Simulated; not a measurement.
Ag:
```
Ag
1.0
    4.62492     0.00000     0.00000
   -2.31246     4.00530     0.00000
    0.00000     0.00000    26.00000
Ag
2
Direct
  0.33333   0.66667   0.50000
  0.66667   0.33333   0.50000
```
Free-standing layer in the xy plane with vacuum along z and no interaction between images.

Relaxed with PBE. Special points in fractions of this cell's reciprocal vectors: Γ (0.000, 0.000, 0.000); M (0.500, 0.000, 0.000); K (0.333, 0.333, 0.000).

Task: List the band energies nearest the Fermi level at these points for DFT-PBE with PAW potentials.

Result: In eV from the Fermi level; about four levels below and three above (degenerate sets whole), none deeper than 8.9 eV; … stands for higher levels left out; points with the same levels are listed once.

```tsv
k	below	above
Γ	-2.79 -2.79 -2.71 -2.56	1.84 4.50 …
M	-2.65 -2.64 -2.45 -0.37	0.01 4.04 …
K	-2.91 -2.91 -2.58 -2.00	0.15 0.15 1.77
```

Space group P6/mmm (flat honeycomb-type). The layer was typed in or built on a layer type; whether it exists free-standing was not checked. It is flat by the symmetry kept. The cell was relaxed with PBE under the symmetry of its start. At this level the flat layer is dynamically unstable (imaginary phonons). No spin polarisation was allowed. Scalar-relativistic: spin–orbit coupling is off unless named, which matters more the heavier the elements.

Potentials: the later of the program's two PAW sets.
